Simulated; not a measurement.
Formation energy of PaBi, relaxed from a rocksalt start to space group R-3m (read at 0.02 Å)

Level of theory: DFT, r²SCAN, scalar-relativistic, collinear spin; plane waves to 500 eV with PAW datasets, 10×10×5 k-mesh, Gaussian smearing of 0.05 eV; PAW files: the program's generated set soft_2.

The cell was built from a prototype; rock salt is the usual structure of such lanthanide and actinide compounds.

It takes space group R-3m (No. 166, trigonal). The conventional cell has a = 4.272 Å, b = 4.272 Å, c = 12.192 Å, α = 90.00°, β = 90.00°, γ = 120.00°. Around Pa (site symmetry -3m) lie 6 Bi at 3.20 Å. Around Bi (site symmetry -3m) lie 6 Pa at 3.20 Å. (Shells end 15 % past the nearest neighbour.)

The elements were computed in their standard states with the same datasets, cutoff and functional (metals past bismuth relaxed, though not below 94.5 % of their measured volumes, the rest of the way estimated from pressure and bulk modulus). The compound's run is antiferromagnetic, with site spin moments Pa 1.33, -1.33 μB. Absolute energies hang on the potentials; compare differences alone.

Energy of the relaxed cell (4 atoms, smearing extrapolated to zero): -52138.259 eV. Elements, in eV/atom: Pa -13657.573, Bi -12411.057.

Task: What is the formation energy?

Result: [-52138.259 − (2 × -13657.573 + 2 × -12411.057)] / 4 = -0.25 eV/atom, or -24 kJ per mole of atoms.

The value is for 0 K, without zero-point energy. A negative value shows stability against the elements alone, not against other compounds or structures.

These numbers lack spin–orbit coupling. The run wasn't fully tested for a lower electronic state. Site moments are of spin, integrated over atomic spheres.

Time and hardware: the run behind this (4 atoms in its input, 2 SCF iterations) took 8.4 min (wall time) on 2 threads (processor not recorded). The program was a development build.
